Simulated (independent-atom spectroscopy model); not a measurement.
## Simulated characterisation of Li₃Ni₂SbO₆

Density 5.238 g/cm³ (from a cell in the Crystallography Open Database); formula mass 356 g/mol; mass fractions Li 5.8 %, Ni 33.0 %, Sb 34.2 %, O 27.0 %.

**Photon attenuation.** Computed as the mass-weighted sum of elemental attenuation coefficients from the Elam tables.

| hν (keV) | μ/ρ (cm²/g) | half-value layer (mm) | photo (%) | coherent (%) | incoherent (%) |
| --- | --- | --- | --- | --- | --- |
| 5.6 | 279.5 | 0.00473 | 99.1 | 0.9 | 0.0 |
| 10.4 | 108.7 | 0.0122 | 98.6 | 1.3 | 0.1 |
| 17.48 | 26.86 | 0.0493 | 96.7 | 2.9 | 0.4 |
| 30 | 6.133 | 0.216 | 91.9 | 6.0 | 2.1 |
| 100 | 0.7969 | 1.66 | 77.5 | 6.4 | 16.1 |
| 122.1 | 0.5062 | 2.61 | 68.5 | 7.0 | 24.5 |
| 140.5 | 0.3787 | 3.49 | 61.0 | 7.3 | 31.8 |
| 153 | 0.3218 | 4.11 | 56.0 | 7.3 | 36.7 |
| 356 | 0.1122 | 11.8 | 14.7 | 4.3 | 81.1 |
| 511 | 0.08780 | 15.1 | 7.3 | 2.7 | 90.0 |

**Photoelectron survey.** Peak areas are calculated for a homogeneous solid (computed cross sections, dipole angular factors, TPP-2M paths, tabulated binding energies of the elements, no chemical shifts). The TPP-2M gap parameter is set to 0, which shortens the paths if the solid is an insulator. At this photon energy non-dipole terms are ignored and TPP-2M is extrapolated. Listed are full shells bound by more than 14 eV, with kinetic energy above 150 eV and area above 1 % of the strongest (a doublet is listed only if both partners pass the cuts on binding and kinetic energy, and then whole if its stronger partner passes 1 %); Auger lines and the 2s levels of N, O and F are left out, and shallow levels are bands in real solids.

Conditions: photon energy 9251.7 eV, 90° between source and analyser.

```
binding energy (eV)  assignment  relative intensity
               66.2    Ni 3p3/2                 2.1
               68.0    Ni 3p1/2                 1.1
               95.6       Sb 4p                 7.3
              110.8       Ni 3s                 6.3
              153.2       Sb 4s                 4.7
              528.2    Sb 3d5/2                 5.1
              532.0        O 1s                14.1
              537.5    Sb 3d3/2                 3.8
              766.4    Sb 3p3/2                23.9
              812.7    Sb 3p1/2                13.7
              852.7    Ni 2p3/2                14.8
              870.0    Ni 2p1/2                 8.1
              940.0       Sb 3s                20.9
             1008.6       Ni 2s                39.7
             4132.0    Sb 2p3/2               100.0
             4380.0    Sb 2p1/2                55.7
             4698.0       Sb 2s                62.0
             8333.0       Ni 1s                93.6
```

**X-ray fluorescence.** Calculated with the Sherman equation for a thick sample under monochromatic light: primary fluorescence only, ideal detector. Only a fixed set of main lines is modelled (Kα, Kβ; from Sc Lℓ, Lη, Lα, Lβ1-4,6,15, Lγ1-3; from Gd Mα and Mβ, which are rough), and Siegbahn partners within 80 eV are merged at their weighted mean. Lines under 1 keV or 0.3 % are left out.

Conditions: 17.479 keV photons, incidence 90°, take-off 30° from the surface.

```tsv
energy (keV)	assignment	relative intensity	depth (μm)
3.604	Sb Lα1,2	2.7	2.9
3.844	Sb Lβ1	1.6	3.4
3.915	Sb Lβ3,4	1.2	3.5
4.101	Sb Lβ2,15	0.47	4.0
7.472	Ni Kα1,2	100.0	6.6
8.265	Ni Kβ1,3	17.2	8.4
```

The depth is the 1/e sampling depth of each line in this geometry.

**X-ray optical constants.** With n = 1 − δ + iβ, δ and β are computed by summing Henke factors over the formula unit; they are rough near edges. The attenuation length counts photoabsorption alone, and no critical angle is given where β exceeds 0.3 δ.

```tsv
hν (eV)	δ	β	attenuation length (μm)	critical angle (°)
277	7.907e-03	2.148e-03	0.166	7.20
376	4.233e-03	9.143e-04	0.287	5.27
392.4	3.851e-03	8.094e-04	0.311	5.03
504	1.816e-03	3.854e-04	0.508	3.45
1400	4.897e-04	1.302e-04	0.541	1.79
1740	3.242e-04	6.122e-05	0.926	1.46
9251.7	1.154e-05	7.991e-07	13.3	0.275
```

The total electron density is 1.45 per Å³.
